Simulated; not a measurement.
## PbIBr: reading a single point

```yaml
crystal:
  lattice:
    - [4.74165, 0.00000, 0.00000]
    - [0.00000, 4.74165, 0.00000]
    - [0.00000, 0.00000, 8.60983]
  atoms:
    - { symbol: Pb, position: [0.00000, 0.50000, 0.19500] }
    - { symbol: Pb, position: [0.50000, 0.00000, 0.80500] }
    - { symbol: I, position: [0.00000, 0.00000, 0.00000] }
    - { symbol: I, position: [0.50000, 0.50000, 0.00000] }
    - { symbol: Br, position: [0.00000, 0.50000, 0.65000] }
    - { symbol: Br, position: [0.50000, 0.00000, 0.35000] }
```

Single point with PBE, no spin polarisation. Cutoff 420 eV, PAW datasets, 7×7×4 Γ-centred k mesh, fermi-dirac filling (width 0.1 eV).

Is the cell too large or too small?

The pressure is 11.3 GPa (compression positive), so with the atoms held at these fractions the cell would first expand; the forces are large, so a full relaxation may end otherwise. The principal stresses 8.0, 12.9, 12.9 GPa differ, so its shape would change too.

How is the charge shared?

Bader charges in e: Pb +1.00, I -0.35, Br -0.65. In the mean Pb gives up most and Br takes most.

Metal or insulator? Give the gap.

The gap is 0.56 eV, indirect (the least direct gap found is 0.92 eV).

Which atom feels the largest force, and which way?

The largest is on Pb1 (and as large on other atoms): 3.83 eV/Å, components (0.00, 0.00, 3.83). It makes 125° with the line to a nearest neighbour, I3 at 2.91 Å.

Is it stable against the elements?

-0.15 eV an atom against the elements' usual phases (free molecules for gases, crystals otherwise, with no correction for O₂ or N₂), so it is bound against them; other compounds may still compete. Relaxing would lower it.

Origin: a known structure type with other elements, at an estimated volume, so it need not be a known compound. Caveats: no spin-orbit coupling, which can shift this gap by tenths of an eV; atoms or cell far from equilibrium.

Timing: the run behind this (6 atoms in its input) took 76 s of wall time on one thread (processor not recorded). The program was a development build.
